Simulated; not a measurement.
Input file for the program:

Input:
```yaml
crystal:
  lattice:
    - [4.0468543389, 0.0, 0.0]
    - [0.0, 4.0468543389, 0.0]
    - [0.0, 0.0, 5.2527986993]
  atoms:
    - { symbol: N, position: [0.9045133092, 0.9045133092, 0.0] }
    - { symbol: N, position: [0.0954866908, 0.0954866908, 0.0] }
    - { symbol: N, position: [0.5954866908, 0.4045133092, 0.5] }
    - { symbol: N, position: [0.4045133092, 0.5954866908, 0.5] }
kpoints:
  mp_grid: { grid: [7, 7, 5] }
hamiltonian:
  xc: r2scan
  dispersion: d4
  pseudopotentials: { kind: paw }
scf:
  occupations: { method: gaussian, width: 0.01 }
relax:
  f_tol: 0.01
  max_steps: 60
  cell: { stress_tol: 0.008 }
output: { eigenvalues: true }
```

Output (shortened):

```
Pseudopotential: N, paw, valence charge 5
Functional definition: r2SCAN
Crystal: 4 atoms, lattice volume = 86.025 Å³
Basis set: ecut = 500 eV, 2187 PW (Γ), exchange–correlation on 120×120×160 points (64 copies of the dense FFT grid, shifted against one another)
Bands: 14, of which v1, the nominal top of the filled ones, is band 10 counted from 1 (9 counted from 0)
Symmetry: 16 space group operations
Space group: P42/mnm (ITA 136), of the structure as read, at distance tolerance 4.4e-5 Å
k-points: 30 of 245
SCF 1 converged in 6 iterations: F = -1539.405596 eV  dr2 = 3.24e-10
relax step   1: F+E_penalty+E_count = -1539.40559582 eV  Δ(F+E_penalty+E_count) = +0.000e0 eV  max|allowed force component| = 5.940e-3 eV/Å  Δτ_max = 0.0000 Å  P = +0.017 GPa  Ω = 86.025 Å³  (6 SCF iters, dr2 threshold 1.00e-7 eV, accepted)
Crystal: 4 atoms, lattice volume = 86.067 Å³
SCF 2 converged in 4 iterations: F = -1539.405584 eV  dr2 = 1.42e-10
relax step   2: F+E_penalty+E_count = -1539.40558351 eV  Δ(F+E_penalty+E_count) = +1.231e-5 eV  max|allowed force component| = 6.592e-4 eV/Å  Δτ_max = 0.0001 Å  P = +0.004 GPa  Ω = 86.067 Å³  energy of the carried Pulay correction = -1.673e-5 eV  (4 SCF …
Crystal: 4 atoms, lattice volume = 86.235 Å³
Basis set: ecut = 500 eV, 2203 PW (Γ), exchange–correlation on 120×120×160 points (64 copies of the dense FFT grid, shifted against one another)
SCF 3 converged in 6 iterations: F = -1539.405527 eV  dr2 = 1.00e-12
relax step   3: F+E_penalty+E_count = -1539.40552747 eV  Δ(F+E_penalty+E_count) = +5.605e-5 eV  max|allowed force component| = 8.869e-3 eV/Å  Δτ_max = 0.0007 Å  P = -0.017 GPa  Ω = 86.235 Å³  energy of the carried Pulay correction = -8.325e-5 eV  (6 SCF iters, accepted)
Crystal: 4 atoms, lattice volume = 86.352 Å³
SCF 4 converged in 5 iterations: F = -1539.405464 eV  dr2 = 4.00e-10
relax step   4: F+E_penalty+E_count = -1539.40546383 eV  Δ(F+E_penalty+E_count) = +6.363e-5 eV  max|allowed force component| = 4.024e-2 eV/Å  Δτ_max = 0.0007 Å  P = +0.074 GPa  Ω = 86.352 Å³  energy of the carried Pulay correction = -1.297e-4 eV  (5 SCF …
Crystal: 4 atoms, lattice volume = 86.279 Å³
SCF 5 converged in 6 iterations: F = -1539.405514 eV  dr2 = 9.27e-13
relax step   5: F+E_penalty+E_count = -1539.40551379 eV  Δ(F+E_penalty+E_count) = +1.368e-5 eV  max|allowed force component| = 5.757e-5 eV/Å  Δτ_max = 0.0003 Å  P = -0.001 GPa  Ω = 86.279 Å³  energy of the carried Pulay correction = -1.007e-4 eV  (6 SCF iters, accepted)
Crystal: 4 atoms, lattice volume = 86.358 Å³
SCF 6 converged in 6 iterations: F = -1539.405485 eV  dr2 = 8.59e-13
relax step   6: F+E_penalty+E_count = -1539.40548484 eV  Δ(F+E_penalty+E_count) = +2.895e-5 eV  max|allowed force component| = 1.746e-3 eV/Å  Δτ_max = 0.0005 Å  P = +0.000 GPa  Ω = 86.358 Å³  energy of the carried Pulay correction = -1.322e-4 eV  (6 SCF iters, accepted)
Crystal: 4 atoms, lattice volume = 86.354 Å³
SCF 7 converged in 6 iterations: F = -1539.405487 eV  dr2 = 7.61e-14
relax step   7: F+E_penalty+E_count = -1539.40548737 eV  Δ(F+E_penalty+E_count) = -2.532e-6 eV  max|allowed force component| = 1.533e-3 eV/Å  Δτ_max = 0.0001 Å  P = +0.000 GPa  Ω = 86.354 Å³  energy of the carried Pulay correction = -1.304e-4 eV  (6 SCF iters, accepted)
Crystal: 4 atoms, lattice volume = 86.354 Å³
SCF 8 converged in 5 iterations: F = -1539.405623 eV  dr2 = 1.69e-13
relax step   8: F+E_penalty+E_count = -1539.40562276 eV  Δ(F+E_penalty+E_count) = -1.354e-4 eV  max|allowed force component| = 1.067e-3 eV/Å  Δτ_max = 0.0000 Å  P = -0.001 GPa  Ω = 86.354 Å³  stress off target by 5.22e-3 GPa  SCF on the basis re-selected at …
SCF converged after 5 iterations
Stability not checked: this state was not tested for a lower state beside it, because too few of the mixer's solves of this state at the end of the SCF gave a …
Free energy (F): -1539.405623 eV
Harris-Foulkes:  -1539.405623 eV  (|F-HF|=0.00e0)
Internal energy: -1539.405623 eV  (E = F + TS)
E sigma→0 (E₀):  -1539.405623 eV
Fermi energy:    -2.070354 eV
--- Per-component energies (eV) ---
  E_band       = -223.714066
  E_kinetic    = 502.942468
  E_local      = -1469.143114  (includes V_loc(G=0)·N_el)
  E_nonlocal   = 190.435988
  E_hartree    = 467.564075
  E_xc         = -227.429974
  E_vxc        = -326.850677  (∫ρ·V_xc dr)
  E_paw        = -515.960468  (= ΣΔE_a)
  E_vpaw       = -79.002701  (= ΣTr[D̂ρ^β])
  E_aug_tail   = 0.000072  (compensation charges beyond the density's cutoff)
  E_vtau       = 22.775737  (kinetic-family band-sum trace: ∫τ·v_τ [+ j·A + Jᵃ·Aᵃ] dr)
  E_ewald      = -487.595423
  E_disp       = -0.100989  (pairwise vdW)
  E_core_change = -0.118258  (= ΣΔE_core)
  E_smearing   =  0.000000  (= −TS)
  E_closure    =  0.000000  (closes the sum)
  Σ components = -1539.405623   (vs F -1539.405623, Δ=0.00e0)
--- Forces (eV/Å), atoms counted from 1 ---
  atom   1  N     -0.00106706    -0.00106706     0.00000000
  atom   2  N      0.00106706     0.00106706     0.00000000
  atom   3  N      0.00106706    -0.00106706     0.00000000
  atom   4  N     -0.00106706     0.00106706     0.00000000
  max |Σ_I F_I| component: 4.16e-17 eV/Å
--- Stress (GPa, compression-positive) ---
        0.001592       0.000000       0.000000
        0.000000       0.001592       0.000000
        0.000000       0.000000      -0.005222
  P = ⅓ Tr σ = -0.0007 GPa (-0.007 kbar)
--- Band table (eV; the first three rows and the last of 30) ---
  k-point 0: bands = ["-25.1829", "-25.1100", "-9.5033", "-9.5033", "-7.8409", "-7.2365", "-7.2365", "-7.1244", "-6.9186", "-6.0871", "1.7768", "2.7776", "3.1393", "3.1393"]
  k-point 1: bands = ["-25.1759", "-25.1169", "-9.4998", "-9.4998", "-7.8209", "-7.3490", "-7.2417", "-7.2417", "-6.6823", "-6.1174", "1.8624", "2.6704", "3.1340", "3.1340"]
  k-point 2: bands = ["-25.1576", "-25.1351", "-9.4942", "-9.4942", "-7.7458", "-7.5896", "-7.2501", "-7.2501", "-6.4118", "-6.2201", "2.0953", "2.4029", "3.1256", "3.1256"]
  k-point 29: bands = ["-25.1218", "-25.1207", "-9.8822", "-9.8732", "-7.6861", "-7.6321", "-7.4318", "-7.3982", "-5.9280", "-5.9175", "2.6917", "2.6969", "3.6487", "3.6803"]
--- Relaxed structure (7 steps of the walk, 6 accepted, 1 SCFs on fresh bases) ---
  F+E_penalty+E_count = -1539.40562276 eV   max|allowed force component| = 1.067e-3 eV/Å   (the final SCF, on the basis selected at the relaxed cell)
  cell:  # Å, volume = 86.3541 Å³
    - [4.059400103236948, 0.0, 0.0]
    - [0.0, 4.059400103236948, 0.0]
    - [0.0, 0.0, 5.240336502307933]
  atoms:
    - { symbol: N, position: [0.9048043151409346, 0.9048043151409346, 0.0] }
    - { symbol: N, position: [0.09519568485906532, 0.09519568485906532, 0.0] }
    - { symbol: N, position: [0.5951956848590654, 0.4048043151409347, 0.5] }
    - { symbol: N, position: [0.4048043151409347, 0.5951956848590654, 0.5] }
```

Cost: very roughly 30 core-seconds on shared cores.

Space group P4_2/mnm. The first step of the workflow began from a Materials Project structure, measured or hypothetical; the Crystallography Open Database copy checked does not list it. It is not the usual solid phase (space group No. 205). Symmetry was held in the r²SCAN+D4 relaxation; whether a distortion lowers the energy is not shown. The substance is a gas or liquid at ambient conditions.

Potentials: the later of the program's two PAW sets.

The program is a plane-wave DFT code.
